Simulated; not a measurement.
VGe2N4:
```xyz
7
Lattice="3.0047 0.0000 0.0000 -1.5024 2.6022 0.0000 0.0000 0.0000 41.0000" Properties=species:S:1:pos:R:3 pbc="T T F"
N      0.0000     1.7348    16.8442
Ge     1.5024     0.8674    17.4809
N      1.5024     0.8674    19.3626
V      0.0000     0.0000    20.5000
N      1.5024     0.8674    21.6374
Ge     1.5024     0.8674    23.5191
N      0.0000     1.7348    24.1558
```
The run is spin-polarised.
Free-standing layer in the xy plane with vacuum along z and no interaction between images.

Relaxed with PBE.

Question: All from plane-wave PAW PBE, unless another level is named. Give the net moment.

Answer: 0.14 μB per atom.

Space group P-6m2 (MA2Z4 (prismatic core, outer Z over the empty site)-type). The layer was typed in or built on a layer type; whether it exists free-standing was not checked. The PBE relaxation kept the symmetry of its start; its stability against distortions is not shown here. Spin order of the final state: ferromagnetic, chosen from 2 collinear starts compared on coarse meshes (ties went to the first, and starts can fall back to one state), not a proven ground state. No Hubbard U is applied.

Potentials: the later of the program's two PAW sets.
